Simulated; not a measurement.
## CmAu2 in the AlB2-type structure

Level of theory: DFT, PBE, scalar-relativistic, collinear spin; plane waves to 420 eV with PAW datasets, 8×8×10 k-mesh, Gaussian smearing of 0.05 eV; PAW files: the program's generated set soft_2.

```cif
data_structure
_symmetry_space_group_name_H-M 'P 1'
_symmetry_Int_Tables_number 1
_cell_length_a 4.7635
_cell_length_b 4.7635
_cell_length_c 3.4899
_cell_angle_alpha 90.000
_cell_angle_beta 90.000
_cell_angle_gamma 120.000
_cell_volume 68.58
loop_
_atom_site_label
_atom_site_type_symbol
_atom_site_fract_x
_atom_site_fract_y
_atom_site_fract_z
_atom_site_occupancy
Cm1 Cm 0.00000 0.00000 0.00000 1
Au1 Au 0.33333 0.66667 0.50000 1
Au2 Au 0.66667 0.33333 0.50000 1
```

The structure was built from a prototype; whether the compound forms in it isn't claimed.

Magnetic state: ferromagnetic, site spin moments Cm 6.80 μB.

Path: Γ–M–K–Γ–A–L–H–A | L–M | H–K, with Γ = (0.000, 0.000, 0.000), M = (0.500, 0.000, 0.000), K = (0.333, 0.333, 0.000), A = (0.000, 0.000, 0.500), L = (0.500, 0.000, 0.500), H = (0.333, 0.333, 0.500) in reciprocal vectors of the calculation's cell.

Problem. Is it a metal or an insulator, and if it has a gap, where are the band edges on this path?

Solution. A metal: bands cross the Fermi level.

Bands as a text map, energy in eV from the Fermi level (dashes), each leg drawn with the same width, + spin up, o spin down, # both:
```
  5.57 | o+#o      oo  o o+ o #     #+   o+  oo++++ o   +#  +oo+   ++   o  
  5.14 |  o#         oo   +#   o        o#ooo   +  +#oo   ooo + +    ++  oo
  4.71 |++##+#+++++#o  o#+##++ o o+#o#oo++ oooo#oooo++oo#oooo#o  ++ooo +   
  4.29 | ++ oooooooo##o#oo ++ ++o #o o++  +  ++       ++o     ooooo   o ++o
  3.86 |oo+ +#   oo +++## ++ooo#o#  ++++++++++++++++++++++++++ oo  +++   o+
  3.43 |++ +++###++++++++++ ++++++o#o+o                o+o   ++#oo#    oo +
  3.00 |     + +++++++ +++       +   o o                o     # +++   +oo+ 
  2.57 |      +++                o+++ #               o# +   oo++++   o +  
  2.14 |       oooooooooo       o    + +o            ooo+   oo+o oo    + oo
  1.71 |     oo          oo    o +    +o+oooooo oooooo++  ooo++oo  o o+ +  
  1.29 |oooooo###+         ooooo+o      o#ooooooo###o##+  oo+oo+ ###o    + 
  0.86 |ooooo#oooo########ooooo###ooooo#oo#######ooo##oooo###ooo#ooo##oooo#
  0.43 |ooo###+++         +#ooo#oooooooo#ooooo####o##o#oooooooo+ ++o#oo    
  0.00 |+#++--ooo#--------o+#++--------o###+##++++++#--o--++-o#oooo+-+-----
 -0.43 | +#       #      #+o+     #     o# o+        oo   ooo+        o    
 -0.86 |   #       o    o o+            oo++         #    +++         +    
 -1.29 |    #      +    +#+            o+ oo#       + #   oo           o   
 -1.71 |     #      #  ##          #   +     ##     o  o    #          +o  
 -2.14 |      ########+#            ++#+############ +++++##############+#+
 -2.57 |  +++++++++++###++++       +##############+#########+#++++++#+++###
 -3.00 |+++++#############++++++++##++++++####++++++++++++#########++######
 -3.43 |#######+++++#++#+#########################################+####++++
 -3.86 |  o##++#######o###+#   o#  + #o##++   +++++++##o#    +#####+++#o  o
 -4.29 |##############+#########  #  #############o###### #########o######+
 -4.71 |#############################o        ####+##o  o#    o####+   +###
 -5.14 |  ########++++ +####   o####+#########ooo  oo####+#########   o#+  
 -5.57 |#####+#####oooo########+   +##++ +############++##################o
 -6.00 |     ############+         ooo   o#####+   ##   oo#########  +#####
        Γ      M      K      Γ      A      L      H      AL       MH      K
```

Without a U the 5f levels of Cm lie too near the Fermi level, so their share of the states there, and what hangs on it, is overstated. Scalar-relativistic only: spin–orbit splittings of the heavy atoms' levels are missing. The run wasn't fully tested for a lower electronic state. Site moments are of spin, integrated over atomic spheres. The moments were started parallel, and the real magnetic order may be another.

The run behind this (3 atoms in its input, 2 SCF iterations) took 63 s on 2 threads (processor not recorded). The program was a development build.
